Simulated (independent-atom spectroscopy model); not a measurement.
Model calculation of the angle-resolved photoelectron peak ratio of a uniform film on a substrate, with effective attenuation lengths from TPP-2M inelastic mean free paths (nominal band gaps) corrected for elastic scattering by the single-scattering albedo, Dirac-Hartree-Slater cross sections, magic-angle geometry in the dipole approximation. Angles are from the surface normal. Film ZrO₂ (5.44 g/cm³) on Si (2.33 g/cm³), photon energy 5414.7 eV, peaks Zr 2p3/2 (film) and Si 1s (substrate).

Attenuation lengths: 4.51 nm for the film peak in the film, 4.98 nm for the substrate peak in the film and 6.42 nm in the substrate.

Q: The model is R = R∞·[1 − exp(−d/(L_f cos θ))]/exp(−d/(L_s cos θ)), with L_f and L_s the lengths of the film and substrate peaks in the film, and R∞ = 0.9894 the ratio of the two bulk signals. How thick is the film?

```tsv
emission angle (°)	film/substrate ratio
0	0.171
10	0.174
20	0.183
30	0.200
40	0.228
45	0.249
50	0.277
55	0.314
```

A: d = 0.73 nm. At normal emission 1 − exp(−d/L_f) = 0.149 and exp(−d/L_s) = 0.864, which gives R ≈ 0.171.
